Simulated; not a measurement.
Input:

N:
```cif
data_N4
_chemical_formula_sum 'N4'
_space_group_name_H-M_alt 'P 1'
_space_group_IT_number 1
_cell_length_a 4.43385
_cell_length_b 4.43385
_cell_length_c 7.49337
_cell_angle_alpha 90.000
_cell_angle_beta 90.000
_cell_angle_gamma 120.000
loop_
_space_group_symop_operation_xyz
  'x, y, z'
loop_
_atom_site_label
_atom_site_type_symbol
_atom_site_fract_x
_atom_site_fract_y
_atom_site_fract_z
_atom_site_occupancy
N1 N 0.33333 0.66667 0.32340 1
N2 N 0.66667 0.33333 0.67660 1
N3 N 0.66667 0.33333 0.82340 1
N4 N 0.33333 0.66667 0.17660 1
```

This is the PBEsol-relaxed structure.

Q: All from the unnamed program at the PBEsol level (PAW), unless another level is named. Give the smallest direct gap on the standard path.

A: 7.64 eV.

Q: Predict the band gap.

A: 7.46 eV (indirect).

Q: And the conduction-band minimum?

A: at K (2 equivalent valleys).

Q: Give the valence-band maximum.

A: at Γ.

Space group P6_3/mmc. The first step of the workflow began from a Materials Project structure, measured or hypothetical; the Crystallography Open Database copy checked does not list it. It is not the usual solid phase (space group No. 205). The PBEsol relaxation kept the symmetry of its start; its stability against distortions is not shown here. The substance is a gas or liquid at ambient conditions. A crystal of weakly bound molecules computed without a dispersion correction: the cell and the soft elastic constants depend strongly on that.

Potentials: the later of the program's two PAW sets.
